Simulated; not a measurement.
Te₂W:
```cif
data_Te4W2
_chemical_formula_sum 'Te4 W2'
_space_group_name_H-M_alt 'P63/mmc'
_space_group_IT_number 194
_space_group_name_Hall '-P 6c 2c'
_cell_length_a 3.49987
_cell_length_b 3.49987
_cell_length_c 13.74063
_cell_angle_alpha 90.000
_cell_angle_beta 90.000
_cell_angle_gamma 120.000
loop_
_atom_site_label
_atom_site_type_symbol
_atom_site_symmetry_multiplicity
_atom_site_Wyckoff_symbol
_atom_site_fract_x
_atom_site_fract_y
_atom_site_fract_z
_atom_site_occupancy
Te1 Te 4 f 0.33333 0.66667 0.11714 1
W1 W 2 d 0.66667 0.33333 0.25000 1
```

Relaxed with PBE+D3(BJ). Plane-wave PAW PBE+D3(BJ) gives a gap of 0.69 eV.

### Question
What gap does HSE06 give on the same cell (PAW)?

### Answer
1.04 eV, 0.35 eV more. The hybrid was solved on a coarser mesh and at special points; its gap is the smallest among all of these.

```csv
k,v1 PBE+D3(BJ),c1 PBE+D3(BJ),v1 HSE06,c1 HSE06
Γ,-0.03,2.93,…,…
A,-0.12,2.96,-0.17,3.50
K,0.00,1.07,…,…
H,-0.23,1.07,…,…
M,-0.42,1.69,…,…
L,-0.62,1.71,-0.79,2.21
```

### Question
Top valence (v1) and lowest conduction level (c1) in eV from each method's valence maximum (which need not be a listed point): supply the withheld HSE06 values.

### Answer

- Γ, v1 HSE06: -0.04
- Γ, c1 HSE06: 3.47
- H, v1 HSE06: -0.25
- H, c1 HSE06: 1.47
- M, v1 HSE06: -0.58
- M, c1 HSE06: 2.18
- K, v1 HSE06: 0.00
- K, c1 HSE06: 1.47

Cost on shared cores: the PBE+D3(BJ) run (SCF on a 9×9×2 mesh, then bands and DOS) about 80 core-seconds (a rough figure), the HSE06 run (SCF on 5×5×2, then a few points) roughly 5 core-minutes; the tasks are unlike.

Space group P6_3/mmc. The first step of the workflow began from a Materials Project structure, measured or hypothetical; the Crystallography Open Database copy checked does not list it. COD files the formula under space group No. 31, so this cell is another polymorph or a model. Its standing as an ambient phase is unchecked. The PBE+D3(BJ) relaxation kept the symmetry of its start; of distortions, only those at the zone centre were tested. No spin polarisation was allowed. Scalar-relativistic: spin–orbit coupling is off unless named, which matters more the heavier the elements.

Potentials: the later of the program's two PAW sets.
